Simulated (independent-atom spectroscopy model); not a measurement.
## Angle-resolved photoemission from 0.5 nm IrO₂ on Si

Calculated: angle-resolved photoelectron peak ratio of a uniform film on a substrate, with effective attenuation lengths from TPP-2M inelastic mean free paths (nominal band gaps) corrected for elastic scattering by the single-scattering albedo, Dirac-Hartree-Slater cross sections, magic-angle geometry in the dipole approximation. Angles are from the surface normal. Film IrO₂ (10.98 g/cm³) on Si (2.33 g/cm³), photon energy 1486.7 eV, peaks Ir 4d5/2 (film) and Si 2s (substrate).

Attenuation lengths: 1.36 nm for the film peak in the film, 1.49 nm for the substrate peak in the film and 2.75 nm in the substrate.

The ratio is R = R∞·[1 − exp(−d/(L_f cos θ))]/exp(−d/(L_s cos θ)), with L_f and L_s the first two lengths and R∞ = 3.316 the ratio of the bulk signals, which holds the third.

| emission angle (°) | film/substrate ratio |
| --- | --- |
| 0 | 1.43 |
| 10 | 1.45 |
| 20 | 1.54 |
| 30 | 1.69 |
| 40 | 1.96 |
| 45 | 2.16 |
| 50 | 2.44 |
| 55 | 2.82 |
